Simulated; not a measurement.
K₂PtCl₄ in space group P4/mmm (No. 123; K on 2e, Pt on 1a, Cl on 4j) at seven volumes, DFT-PBEsol with PAW potentials, shape and atoms relaxed at each. One row is withheld.

```
V (Å³/atom)  P (GPa)  gap on the k-mesh (eV)
-----------  -------  ----------------------
25.989          1.70                    1.75
26.845          1.02                    1.79
27.702          0.44                    1.82
28.559          0.00                    1.85
29.416             ?                       ?
30.273         -0.70                    1.91
31.129         -0.95                    1.93
```

**Question.** Fit the shown pressures and predict the withheld one.

**Answer.** P = (3/2)B₀(x^(7/2) − x^(5/2))[1 + (3/4)(B′ − 4)(x − 1)] with x = (V₀/V)^(2/3). Least squares on the six rows gives V₀ = 28.539 Å³/atom, B₀ = 14.0 GPa, B′ = 5.62. At V = 29.416, x = 0.9800 and P = -0.39 GPa. The run itself gave -0.38 GPa.

**Question.** Do the same for the gap.

**Answer.** A parabola in y = ln(V/V₀) gives E_g = 1.85 + (1.0)y + (-1)y² eV; at y = 0.0303 that is 1.88 eV. The run gave 1.88 eV.

The first step of the workflow began from a Materials Project structure, measured or hypothetical; the Crystallography Open Database files this formula in space group No. 123, but the cells were not matched. Its standing as an ambient phase is unchecked. The cell was relaxed with PBEsol under the symmetry of its start; its stability against distortions is not shown here. No spin polarisation was allowed. Scalar-relativistic: spin–orbit coupling is off unless named, which matters more the heavier the elements.

Potentials: the later of the program's two PAW sets.
